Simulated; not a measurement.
# CdCl2-type ThS₂

Level of theory: DFT, PBEsol, scalar-relativistic, no spin polarisation; plane waves to 420 eV with PAW datasets, Γ-centred 6×6×6 mesh, 0.05 eV Gaussian smearing. The datasets are the program's generated set soft_2.

```
Th S
1.0
     2.09860    1.21163    7.54809
    -2.09860    1.21163    7.54809
     0.00000   -2.42325    7.54809
Th S
1 2
Direct
  0.00000 0.00000 0.00000
  0.27420 0.27420 0.27420
  0.72580 0.72580 0.72580
```

This is a trial structure; measured cells of the compound in the Crystallography Open Database are in space group Pnma.

At this volume the pressure is 0.00 GPa.

The cell has space group R-3m (read at 0.01 Å). In it the stress is 0.02, 0.02, -0.06, 0.00, 0.00, 0.00 GPa, so the shape isn't fully relaxed, and the largest force component 0.004 eV/Å. Each change below starts from this cell, without further relaxation. Stress is in GPa, positive in compression, in the order xx, yy, zz, yz, xz, xy; energies are counted from the cell above.

Question: What happens when atom 2 (S) is moved by 0.05 Å along z?

Answer: The energy changes by 8.0 meV per cell, and the force on it along the shift is -0.315 eV/Å (−F/u = 6.30 eV/Å²). Stress: 0.71, 0.71, 0.56, 0.00, 0.00, 0.00. The gap on the mesh goes from 3.04 eV to 3.07 eV.
```
atom  Fx (eV/Å)     Fy      Fz
 Th1      0.000  0.000   0.279
  S2      0.000  0.000  -0.315
  S3      0.000  0.000   0.036
```
In a harmonic crystal the energy would rise by −½F·u = ½ × 6.30 × 0.05² eV = 7.9 meV, which matches.

Question: What stress follows from an engineering strain of 1 % in xz, atoms carried along?

Answer: 0.03, 0.03, -0.05, 0.00, -0.31, -0.17 GPa; the energy changes by 1.1 meV per cell. The gap on the mesh goes from 3.04 eV to 3.02 eV.
```
atom  Fx (eV/Å)      Fy      Fz
 Th1      0.000   0.000   0.000
  S2      0.084  -0.001  -0.005
  S3     -0.084   0.001   0.005
```
The change of the stress over the strain gives a clamped-atom stiffness of about 31 GPa for this component.
In a harmonic crystal the energy would rise by V(½Cε² − σ₀ε), with σ₀ the stress of the unstrained cell, = 1.1 meV, which matches.

Kohn–Sham gaps of semilocal functionals lie under measured ones, often by a third or more. Spin–orbit coupling, which matters for such heavy elements, is left out. The program warned that the potential is rough where the density is thin (voids or gaps), so long spacings are poorly fixed. The structure is built of weakly bound layers, and this functional has no dispersion term, so their spacing and all that hangs on it (volume, the soft elastic constants, low modes, dielectric constants) are poorly given.

Timing: 3 timed runs behind this (PBEsol single point; inputs of 3 atoms) needed 4.1 to 9.4 s of wall time each, on 4 threads of Arm Neoverse N1. Launch command: `dft run input.yaml --threads 4 --pin off --max-ram 4096MiB --backend cpu --events-out ev --progress --plain --runs-dir out`. The hosts were shared, so the times are rough. The program was a development build.
